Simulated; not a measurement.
## Bi2Se3: ²⁰⁹Bi nuclear quadrupole resonance

Cell: a COD entry, atoms as given.

```
Bi Se
1.0
     1.96496    1.13447    9.14266
    -1.96496    1.13447    9.14266
     0.00000   -2.26894    9.14266
Bi Se
2 3
Direct
  0.60100 0.60100 0.60100
  0.39900 0.39900 0.39900
  0.79400 0.79400 0.79400
  0.20600 0.20600 0.20600
  0.00000 0.00000 0.00000
```

Sites (sets of like atoms) are named by element and the number of their first atom in this list.

Level of theory: DFT, PBE, plane waves and PAW, scalar-relativistic, 420 eV cutoff, Γ-centred 13×13×13 k-points, Fermi–Dirac smearing 0.02 eV.

²⁰⁹Bi: I = 9/2, Q = -516.0 mb (year-2017 value). Static lattice, zero field.

Problem. Predict the zero-field ²⁰⁹Bi lines of each site.

Solution. For I = 9/2 and η = 0 the lines are |C_Q|/24 times 1, 2, 3 and 4; η shifts the lowest up most.

| site | atoms | V_zz (10²¹ V/m²) | C_Q (MHz) | η | line frequencies (MHz) |
| --- | --- | --- | --- | --- | --- |
| Bi | 1, 2 | 1.67 | -20.8 | 0.00 | 0.868, 1.74, 2.60, 3.47 |

An axis of threefold or higher order runs through Bi, so V_zz lies along it and η is zero.

At this cell the PBE pressure is 12 GPa, so with PBE the cell would grow if it were relaxed. The entry's cell may itself be off. The largest force is 1.2 eV/Å, so the atoms aren't at the calculated equilibrium and relaxing them would move these values. With no gap above 0.1 eV, as in a metal, the gradients can converge slowly in k. Spin–orbit coupling is left out, which by the program's warning shifts gradients at and beside heavy atoms such as Bi by some per cent, and by up to a factor of two. Newer work puts Q(²⁰⁹Bi) near −420 mb, which would lower these couplings by about a fifth. Semilocal functionals make gaps too small and can close them, so the real compound need not be a metal.

Time and hardware: the run behind this (5 atoms in its input) took 55 s on one thread of Intel Xeon 6975P-C (Granite Rapids), with a peak memory of 1.1 GiB. The command was `dft run input.yaml --threads 1 --pin off --max-ram 3072MiB --backend cpu --events-out ev --progress --plain --runs-dir out`. The host was shared with other jobs. The program was a development build.
